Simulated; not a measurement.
SnSe (rock salt)

```
CELL_PARAMETERS angstrom
      0.00000     3.03044     3.03044
      3.03044     0.00000     3.03044
      3.03044     3.03044     0.00000
ATOMIC_POSITIONS crystal
  Sn 0.50000 0.50000 0.50000
  Se 0.00000 0.00000 0.00000
```

The relaxed cell is deformed in two ways at once: its volume V is scaled, and at that volume it is stretched along z (the c axis of the conventional cell) so that c/a changes. Fractional atomic positions are held.

Method: PBE (plane waves to 420 eV, PAW, scalar-relativistic). k mesh 9×9×9 (Γ-centred), Fermi-Dirac smearing 0.05 eV. Stress and pressure are positive under compression. With partly filled bands, the response to shear is sensitive to the k mesh, so small differences along c/a are uncertain. At this level the bands of SnSe touch or barely overlap. SnSe was relaxed with its symmetry unable to fall. The relaxation of SnSe began in P3_121 and ended in this group. This is one of several known forms of SnSe; the measured ambient cells at hand have space group No. 62.

At one point of the scan the stress tensor (GPa) is:

```
   -1.0      0.0      0.0
    0.0     -1.0      0.0
    0.0      0.0     11.7
```

Problem. Which point is it?
A) V/V₀ = 1.000, (c/a)/(c/a)₀ = 0.920
B) V/V₀ = 0.960, (c/a)/(c/a)₀ = 0.920
C) V/V₀ = 0.960, (c/a)/(c/a)₀ = 1.000
D) V/V₀ = 1.080, (c/a)/(c/a)₀ = 0.960

Solution. B, V/V₀ = 0.960, (c/a)/(c/a)₀ = 0.920

(A scan under strain: stresses follow from slopes of the energy per volume, elastic moduli from its curvatures.)
